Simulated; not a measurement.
## Which starts lead to the lowest ZrMn2N2 cell?

Theory: DFT PBE, scalar-relativistic, plane waves, PAW. Each cell gets a short relaxation within its symmetry: 420 eV, a coarse mesh through Γ, smearing of 0.15 eV, at most 16 steps to 0.08 eV/Å and 0.8 GPa. Magnetic atoms start with parallel moments. Energies are free energies per atom, good to about 0.1 eV/atom between metallic cells, end volumes are rough, and groups of ends are read at 0.1 Å.

The candidates are structure types from databases with the species swapped, cells proposed by chemical analogy and random cells on Wyckoff sites, with guessed sizes. Not shown: 4 further candidates, unfinished, in doubt or set aside.

```tsv
#	made from	sites	V start (Å³/atom)
1	random sites (P6/mmm)	Zr 2d; Mn 4h; N 3f, 1b	12.9
2	proposed by analogy (P4/nmm)	Zr 2c; Mn 2c, 2a; N 2b, 2c	12.1
3	Er2InCu2 cell (P4/mbm)	Zr 2a; Mn 4h; N 4g	12.9
4	random sites (P6/mmm)	Zr 1b; Mn 2d; N 2c	14.0
5	random sites (P6/mmm)	Zr 1b; Mn 2c; N 2d	14.9
6	Tb2InCu2 cell (P4/mbm)	Zr 2a; Mn 4g; N 4h	12.9
7	LaMg2Si2 cell (P4/mmm)	Zr 1a; Mn 2e; N 2h	14.4
8	random sites (P6/mmm)	Zr 1a, 1b; Mn 2c, 2e; N 4h	15.6
9	random sites (P-3m1)	Zr 1b; Mn 2c; N 2d	12.2
10	random sites (P4/mmm)	Zr 1b; Mn 2f; N 2g	14.1
11	CaMg2N2 cell (P-3m1)	Zr 1b; Mn 2d; N 2d	10.6
12	proposed by analogy (Immm)	Zr 2a; Mn 4i; N 4j	12.1
13	random sites (P4/mmm)	Zr 1b; Mn 2g; N 1d, 1c	14.0
14	PrMn2Si2 cell (I4/mmm)	Zr 2a; Mn 4e; N 4d	12.5
15	proposed by analogy (P-3m1)	Zr 1a; Mn 2d; N 2d	12.1
16	CaZn2P2 cell (P-3m1)	Zr 1a; Mn 2d; N 2d	13.1
17	proposed by analogy (P-3m1)	Zr 1a; Mn 2d; N 2d	12.1
```

Q: Which candidates end lowest after the short relaxation, and how do the others rank?

A: The lowest end has space group Immm (No. 71) and 11.5 Å³/atom; only candidate 12 reaches it. The lowest start before relaxing, candidate 11, ends close behind. 2 other ends lie within 0.1 eV/atom of it, so the top isn't resolved yet.

| # | E start (eV/atom) | E end (eV/atom) | end group | V end (Å³/atom) | finished | same end as |
| --- | --- | --- | --- | --- | --- | --- |
| 12 | 0.19 | 0.00 | Immm | 11.5 | yes | - |
| 16 | 0.40 | 0.04 | P-3m1 | 10.7 | yes | - |
| 15 | 0.23 | 0.04 | P-3m1 | 10.7 | yes | 16 |
| 17 | 0.19 | 0.04 | P-3m1 | 10.8 | yes | 16 |
| 11 | 0.10 | 0.09 | P-3m1 | 10.4 | yes | - |
| 5 | 1.40 | 0.18 | P6/mmm | 11.1 | yes | - |
| 9 | 2.88 | 0.37 | P-3m1 | 11.6 | stopped early | - |
| 14 | 1.20 | 0.40 | I4/mmm | 10.7 | yes | - |
| 7 | 1.33 | 0.48 | P4/mmm | 10.6 | yes | - |
| 2 | 0.84 | 0.52 | P4/nmm | 10.1 | yes | - |
| 3 | 1.06 | 0.65 | P4/mbm | 11.6 | yes | - |
| 13 | 1.42 | 0.94 | P4/mmm | 14.8 | yes | - |
| 6 | 1.56 | 1.06 | P4/mbm | 13.4 | yes | - |
| 10 | 4.40 | 1.08 | P4/mmm | 15.6 | yes | - |
| 4 | 1.79 | 1.13 | P6/mmm | 12.9 | yes | - |
| 1 | 2.81 | 1.43 | P6/mmm | 15.6 | yes | - |
| 8 | 2.35 | 2.15 | P6/mmm | 16.4 | yes | - |

Energies count from the lowest end; groups are read at 0.1 Å. Cells stopped early, at the step cap or the time limit, are upper bounds. Ends are matched loosely, so a merged end can be a slightly distorted copy, and ends listed apart can be strained forms of one structure.

Other magnetic orders may lie lower. The runs shown took about 26 CPU minutes on Arm Neoverse V1, a shared host. Some structure types and database cells were kept out of the candidates from the start, so a known form may be missing.
